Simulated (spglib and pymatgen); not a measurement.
**Nb₂O₅: one structure**

```cif
data_Nb4O10
_chemical_formula_sum 'Nb4 O10'
_space_group_name_H-M_alt 'C2/m'
_space_group_IT_number 12
_space_group_name_Hall '-C 2y'
_cell_length_a 13.00749
_cell_length_b 3.85882
_cell_length_c 4.01862
_cell_angle_alpha 90.000
_cell_angle_beta 90.839
_cell_angle_gamma 90.000
loop_
_atom_site_label
_atom_site_type_symbol
_atom_site_symmetry_multiplicity
_atom_site_Wyckoff_symbol
_atom_site_fract_x
_atom_site_fract_y
_atom_site_fract_z
_atom_site_occupancy
Nb1 Nb 4 i 0.14652 0.00000 0.06806 1
O1 O 4 i 0.14904 0.00000 0.51563 1
O2 O 2 a 0.00000 0.00000 0.00000 1
O3 O 4 i 0.18510 0.50000 0.00543 1
```

**Question.** Treat the ions as point charges Nb +5, O -2: what are the Madelung potentials and the lattice sum per formula unit?

**Answer.** Ewald energy -386.59 eV per Nb2O5 (-37301 kJ/mol). Potentials: Nb (4i) -51.17 V, O (4i at 0.149, 0.000, 0.516) 24.45 V, O (2a) 26.03 V, O (4i at 0.185, 0.500, 0.005) 27.90 V (zero of potential: the cell average). This is the point-charge term alone, without repulsion, polarisation or covalency.

The structure is the DFT-relaxed one (GGA, GGA+U or r2SCAN) of Materials Project entry mp-1595. By spglib and pymatgen, symprec 0.01 Å.
